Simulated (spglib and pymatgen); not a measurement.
**Y(SiRu)2 structure problem**

Space group I4/mmm (No. 139); a = b = 4.1674 Å, c = 9.5403 Å, α = β = γ = 90.00°

| atom | site | symmetry | x | y | z |
|---|---|---|---|---|---|
| Y | 2a | 4/mmm | 0.0000 | 0.0000 | 0.0000 |
| Si | 4e | 4mm | 0.0000 | 0.0000 | 0.3673 |
| Ru | 4d | -4m2 | 0.0000 | 0.5000 | 0.2500 |

Compute the powder pattern for neutron radiation (λ = 1.5401 Å).

Simulated powder pattern, neutron, λ = 1.5401 Å (kinematic, ideal powder, no thermal factors, coherent scattering alone; the 30 strongest lines at most, above 1 %, up to 2θ = 90°):

```tsv
2θ (°)	I/Imax (%)	hkl
18.58	10	(002)
23.27	2.4	(101)
35.47	48	(103)
35.78	100	(112)
37.67	9.6	(004)
43.38	73	(200)
47.57	6.9	(202)
49.08	27	(114)
49.79	1.2	(211)
52.70	17	(105)
57.23	42	(213)
58.78	18	(204)
63.02	40	(220)
66.32	4.1	(222)
66.77	47	(116)
70.56	22	(215)
74.45	15	(303)
74.63	61	(312)
75.06	1.1	(206)
75.80	13	(224)
80.44	14	(008)
83.76	26	(314)
86.58	8.6	(305)
```

Structure: Materials Project mp-568673, relaxed with DFT. (spglib and pymatgen; tolerance 0.01 Å.)
